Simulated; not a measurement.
Mo$_{2}$Cl$_{2}$N:
```
CELL_PARAMETERS angstrom
      2.98497     0.00000     0.00000
     -1.49248     2.58506     0.00000
      0.00000     0.00000    39.00000
ATOMIC_POSITIONS crystal
  Cl 0.33333 0.66667 0.41793
  Mo 0.66667 0.33333 0.46470
  N  0.00000 0.00000 0.50000
  Mo 0.33333 0.66667 0.53530
  Cl 0.66667 0.33333 0.58207
```
The layer is periodic in x and y and isolated along z.

Relaxed with PBE.

Question: Decompose the optical modes at Γ and say which are infrared and Raman allowed.

Answer: Point group -3m: 2A1g + 2A2u + 2Eg + 2Eu. Infrared: A2u, Eu. Raman: A1g, Eg.

Question: Assign frequencies (DFPT, DFT-PBE with PAW potentials).

Answer: Eu 206i, Eg 93, A1g 162, Eg 207, Eu 268, A1g 304, A2u 310, A2u 540 cm⁻¹.

Space group P-3m1 (M2XT2 MXene (fcc sites)-type). The layer was typed in or built on a layer type; whether it exists free-standing was not checked. The cell was relaxed with PBE under the symmetry of its start. At this level the undistorted P-3m1 layer is dynamically unstable (imaginary phonons). The workflow began spin-polarised and lost its moments. As this level gives no gap, phonon frequencies hold no LO–TO term and depend on the k-mesh and smearing (Fermi–Dirac, 0.1 eV here).

Potentials: the later of the program's two PAW sets.
